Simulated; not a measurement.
Nb$_{2}$F$_{2}$N:
```xyz
5
Lattice="2.9719 0.0000 0.0000 -1.4860 2.5737 0.0000 0.0000 0.0000 38.0000" Properties=species:S:1:pos:R:3 pbc="T T F"
F      0.0000     0.0000    16.1929
Nb     1.4860     0.8579    17.6548
N      0.0000     0.0000    19.0000
Nb     0.0000     1.7158    20.3452
F      0.0000     0.0000    21.8071
```
Free-standing layer in the xy plane with vacuum along z and no interaction between images.

Relaxed with PBE. Special points in fractions of this cell's reciprocal vectors: Γ (0.000, 0.000, 0.000); M (0.500, 0.000, 0.000); K (0.333, 0.333, 0.000).

Problem. List the band energies nearest the Fermi level at these points for PBE (plane waves, PAW).

Solution. In eV from the Fermi level; about four levels below and three above (degenerate sets whole), none deeper than 8.9 eV; points with the same levels are listed once.

```
k                          below                above
-  -----------------------------  -------------------
Γ        -2.78 -0.99 -0.99 -0.25  0.51 0.51 0.98 0.98
M        -6.23 -5.63 -3.71 -0.84       0.93 1.64 2.09
K  -6.74 -6.74 -6.42 -1.56 -1.56       0.91 1.15 1.15
```

Space group P-3m1 (M2XT2 MXene (hcp sites)-type). The layer was typed in or built on a layer type; whether it exists free-standing was not checked. The PBE relaxation kept the symmetry of its start; whether a distortion lowers the energy is not shown. The workflow began spin-polarised and lost its moments. Scalar-relativistic: spin–orbit coupling is off unless named, which matters more the heavier the elements.

Potentials: the later of the program's two PAW sets.
